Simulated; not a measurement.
ZrSiO4:
```yaml
crystal:
  lattice:
    - [-3.33868, 3.33868, 3.01175]
    - [3.33868, -3.33868, 3.01175]
    - [3.33868, 3.33868, -3.01175]
  atoms:
    - { symbol: Zr, position: [0.00000, 0.00000, 0.00000] }
    - { symbol: Zr, position: [0.75000, 0.25000, 0.50000] }
    - { symbol: Si, position: [0.50000, 0.50000, 0.00000] }
    - { symbol: Si, position: [0.25000, 0.75000, 0.50000] }
    - { symbol: O, position: [0.13591, 0.31967, 0.81624] }
    - { symbol: O, position: [0.06967, 0.75343, 0.68376] }
    - { symbol: O, position: [0.50343, 0.31967, 0.18376] }
    - { symbol: O, position: [0.06967, 0.38591, 0.31624] }
    - { symbol: O, position: [0.61409, 0.93033, 0.68376] }
    - { symbol: O, position: [0.68033, 0.86409, 0.18376] }
    - { symbol: O, position: [0.24657, 0.93033, 0.31624] }
    - { symbol: O, position: [0.68033, 0.49657, 0.81624] }
```

Relaxed with PBE. Special points in fractions of this cell's reciprocal vectors: Γ (0.000, 0.000, 0.000); X (0.000, 0.000, 0.500); M (-0.500, 0.500, 0.500); Z (0.453, 0.453, -0.453); Z0 (-0.453, 0.547, 0.453); P (0.250, 0.250, 0.250); N (0.000, 0.500, 0.000).

Question: List the band energies nearest the valence-band maximum at these points for PBE (plane waves, PAW).

Answer: In eV from the valence-band maximum; about four levels below and three above (degenerate sets whole), none deeper than 8.9 eV; points with the same levels are listed once.

| k | below | above |
|---|---|---|
| Γ | -0.56 -0.56 -0.53 0.00 | 4.80 5.19 5.25 5.25 |
| X | -0.90 -0.90 -0.59 -0.59 | 4.65 4.65 5.59 5.59 |
| M | -1.07 -1.07 -0.79 -0.79 | 5.31 5.31 5.65 5.65 |
| Z | -1.00 -1.00 -0.75 -0.75 | 5.22 5.39 5.60 |
| P | -1.09 -1.09 -0.47 -0.47 | 4.63 4.63 5.80 5.80 |
| N | -0.95 -0.80 -0.24 -0.20 | 4.77 4.99 5.65 |

Space group I4_1/amd. Symmetry was held in the PBE relaxation. The run is not spin-polarised. Scalar-relativistic: spin–orbit coupling is off unless named, which matters more the heavier the elements.

Potentials: the later of the program's two PAW sets.
